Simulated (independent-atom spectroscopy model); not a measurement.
# Al₂Os: photoelectron survey

Material: Al₂Os, density 9.809 g/cm³ (from a DFT-relaxed cell). Simulated survey. Each area is atoms × Dirac-Hartree-Slater cross section × dipole angular factor (unpolarised light) × TPP-2M mean free path, with flat transmission and tabulated elemental binding energies, so there are no chemical shifts. The TPP-2M gap parameter is set to 0, which shortens the paths if the solid is an insulator. At this photon energy non-dipole terms are ignored and TPP-2M is extrapolated. Listed are full shells bound by more than 14 eV, with kinetic energy above 150 eV and area above 1 % of the strongest (a doublet is listed only if both partners pass the cuts on binding and kinetic energy, and then whole if its stronger partner passes 1 %); Auger lines and the 2s levels of N, O and F are left out, and shallow levels are bands in real solids.

Input settings:

```yaml
task: "xps"
elements: ["Al", "Os"]
counts: [2, 1]
density: 9.809   # g/cm^3
photon_energy: 2984.3   # eV
source_analyser_angle: 90   # deg
valence_electrons: 14
tpp_gap_parameter: 0.0   # eV
```

Conditions: photon energy 2984.3 eV, 90° between source and analyser.

Peaks as binding energy (eV) (assignment, relative intensity): 44.5 (Os 5p3/2, 4.6), 50.7 (Os 4f7/2, 9.3), 53.4 (Os 4f5/2, 7.5), 58.0 (Os 5p1/2, 2.3), 72.6 (Al 2p, 1.3), 84.0 (Os 5s, 2.3), 117.8 (Al 2s, 4.7), 278.5 (Os 4d5/2, 34.2), 293.1 (Os 4d3/2, 24.7), 470.7 (Os 4p3/2, 25.6), 549.1 (Os 4p1/2, 11.8), 658.2 (Os 4s, 9.6), 1559.0 (Al 1s, 49.0), 1960.0 (Os 3d5/2, 100.0), 2031.0 (Os 3d3/2, 66.5), 2457.0 (Os 3p3/2, 28.8), 2792.0 (Os 3p1/2, 6.1).

Question: How do the shares of the listed intensity compare with the atomic fractions?

Answer: Os: 85.8 % of the intensity, 33.3 % of the atoms; Al: 14.2 % of the intensity, 66.7 % of the atoms. Subshell cross sections and mean free paths differ from peak to peak.
